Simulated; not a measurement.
Starting cell, hypothetical SiGe (space group P-6m2):

```
CELL_PARAMETERS angstrom
      3.60580     0.00000     0.00000
     -1.80290     3.12272     0.00000
      0.00000     0.00000     6.31953
ATOMIC_POSITIONS crystal
  Ge 0.00000 0.00000 0.00000
  Ge 0.00000 0.00000 0.50000
  Si 0.66667 0.33333 0.25000
  Si 0.66667 0.33333 0.75000
```

The atoms are displaced by Q × the pattern below (from a DFPT mode at A = (0.0, 0.0, 0.5), largest move 1; Q in Å), at fixed cell. It is one choice among 2 degenerate patterns. (q is in reciprocal vectors of the primitive cell; the cell shown is doubled to hold the pattern.)

| atom | x | y | z |
|---|---|---|---|
| Si3 | 0.000 | 1.000 | 0.000 |
| Si4 | 0.000 | -1.000 | 0.000 |

Atoms not listed stay in place.

Calculation: PBEsol (plane waves to 420 eV, PAW, scalar-relativistic). k mesh 15×15×8 (Γ-centred), Fermi-Dirac smearing 0.05 eV. E stands for the smeared free energy. With partly filled bands, energies and forces of such displacements shift with the k mesh and the smearing. SiGe was placed on the given prototype; in this space group it isn't among the measured cells at hand, so it is a hypothetical phase, unless it forms under other conditions. SiGe was relaxed with its symmetry unable to fall. The zero of ΔE is the undisplaced structure.

| Q (Å) | ΔE (meV/cell) |
|---|---|
| -0.280 | 218 |
| -0.187 | 94 |
| -0.093 | 23 |
| 0.000 | 0 |
| 0.093 | 23 |
| 0.187 | 94 |
| 0.280 | 218 |

Question: Which DFPT wavenumber at A = (0.0, 0.0, 0.5) belongs to this mode?
(A) 205 cm⁻¹
(B) 102 cm⁻¹
(C) 163 cm⁻¹

Answer: C, 163 cm⁻¹. The curvature of the scan gives 157 cm⁻¹

(A displaced cell: forces are minus the slopes of the energy, force constants its curvatures, and phonons follow from these.)
